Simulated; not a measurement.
Nb2OTe2:
```xyz
5
Lattice="4.1693 0.0000 0.0000 0.0000 4.1693 0.0000 0.0000 0.0000 34.0000" Properties=species:S:1:pos:R:3 pbc="T T F"
O      0.0000     0.0000    17.0000
Nb     0.0000     2.0847    17.0000
Nb     2.0847     0.0000    17.0000
Te     2.0847     2.0847    19.0323
Te     2.0847     2.0847    14.9677
```
The run is spin-polarised; directions of the spins, atom by atom: 0 ↑ ↓ 0 0.
Free-standing layer in the xy plane with vacuum along z and no interaction between images.

Relaxed with r²SCAN+D4. Special points in fractions of this cell's reciprocal vectors: M (0.500, 0.500, 0.000); Γ (0.000, 0.000, 0.000); X (0.000, 0.500, 0.000).

Q: List the band energies nearest the Fermi level at these points for DFT-r²SCAN+D4 with PAW potentials.

A: In eV from the Fermi level; about four levels below and three above (degenerate sets whole), none deeper than 8.9 eV; points with the same levels are listed once.

```csv
k,below,above
M ↑,-2.97 -2.72 -1.37 -0.91,1.23 1.68 2.13
Γ ↑,-1.86 -1.29 -1.27 -1.20,0.28 0.73 1.28
X ↑,-2.89 -2.75 -2.07 -0.75,0.07 0.68 0.89
X ↓,-2.81 -2.34 -0.53 -0.28,0.28 0.57 1.30
```

Space group P4/mmm (V2Se2O-type). The layer was typed in or built on a layer type; whether it exists free-standing was not checked. The cell was relaxed with r²SCAN+D4 under the symmetry of its start, as lowered by the spin order; its stability against distortions is not shown here. Spin order of the final state: antiferromagnetic, lower in energy than the state reached from a ferromagnetic start, which lost its moments; not a proven ground state. Other orbital occupations within this spin state were not tried. No Hubbard U is applied. Point labels and valley counts follow the cell and symmetry of the run, lower than the named group. Scalar-relativistic: spin–orbit coupling is off unless named, which matters more the heavier the elements.

Potentials: the later of the program's two PAW sets.
